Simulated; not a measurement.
**Question.** Each is relaxed and computed with an electronic-structure code at the r²SCAN level (PAW). Which is the only metal?
(A) Si3Ge, P-4m2 (Si on 2g, Si on 1a, Ge on 1c)
(B) SiGe, R-3m (Ge on 3a, Si on 3b)
(C) GaGeTe, R-3m (Ga on 6c, Ge on 6c, Te on 6c)
(D) SiGe3, P-4m2 (Si on 1a, Ge on 2g, Ge on 1c)

**Answer.** B, SiGe, R-3m (Ge on 3a, Si on 3b). SiGe: metal; GaGeTe: gap 0.60 eV (direct); SiGe3: gap 0.56 eV (indirect); Si3Ge: gap 0.56 eV (indirect). Typed or built starts, not in the databases checked: SiGe, R-3m (Ge on 3a, Si on 3b); SiGe3, P-4m2 (Si on 1a, Ge on 2g, Ge on 1c); Si3Ge, P-4m2 (Si on 2g, Si on 1a, Ge on 1c). Standing as an ambient phase not checked: GaGeTe, R-3m (Ga on 6c, Ge on 6c, Te on 6c). Weakly bound layers, chains or molecules computed without a dispersion correction, so cells and soft constants are ill determined: GaGeTe, R-3m (Ga on 6c, Ge on 6c, Te on 6c). All cells were relaxed under the symmetry of their starts (and spin orders); stability against distortions was not tested throughout. Spin–orbit coupling is left out wherever it is not named.

Potentials: the earlier of the program's two PAW sets. The files were generated under PBE; for other functionals the program regenerates the frozen cores, and for LDA and PBEsol the local potential too.
